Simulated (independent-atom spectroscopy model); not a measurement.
Simulated for a thin foil from relativistic binary-encounter-Bethe cross sections with tabulated yields, Coster-Kronig feeding and branching; no absorption or detector response. Only a fixed set of main lines is modelled (Kα, Kβ; from Sc Lℓ, Lη, Lα, Lβ1-4,6,15, Lγ1-3; from Gd Mα and Mβ, which are rough), and Siegbahn partners within 80 eV are merged at their weighted mean. Lines under 0.5 % are left out. Conditions: 60 keV beam, spectrum up to 10 keV.

Problem. Every element of the compound shows at least one peak. Which elements are present, and in what ratio?

```tsv
energy (keV)	relative intensity
0.525	100.0
1.348	50.0
1.388	17.7
1.709	78.0
1.766	24.4
5.943	1.5
6.716	34.1
7.173	1.5
7.471	2.8
7.526	14.7
7.653	3.8
7.910	5.8
8.140	32.1
8.757	2.6
9.072	1.6
9.213	2.4
9.343	13.0
9.488	3.1
9.651	5.6
```

In this model the signal per atom, relative to the largest, is 0.321 for the peak at 0.525, 0.641 for the peak at 1.348, 1.00 for the peak at 1.709.

Solution. HoTaO₄. Assignments: 0.525 O Kα1,2, 1.348 Ho Mα1,2, 1.388 Ho Mβ, 1.709 Ta Mα1,2, 1.766 Ta Mβ, 5.943 Ho Lℓ, 6.716 Ho Lα1,2, 7.173 Ta Lℓ, 7.471 Ho Lβ4, 7.526 Ho Lβ1, 7.653 Ho Lβ3, 7.910 Ho Lβ2,15, 8.140 Ta Lα1,2, 8.757 Ho Lγ1, 9.072 Ho Lγ2,3, 9.213 Ta Lβ4, 9.343 Ta Lβ1, 9.488 Ta Lβ3, 9.651 Ta Lβ2,15. Intensity over signal per atom gives O 100.0/0.321 ≈ 310, Ho 50.0/0.641 ≈ 78, Ta 78.0/1.00 ≈ 78, in the ratio 4 : 1 : 1.
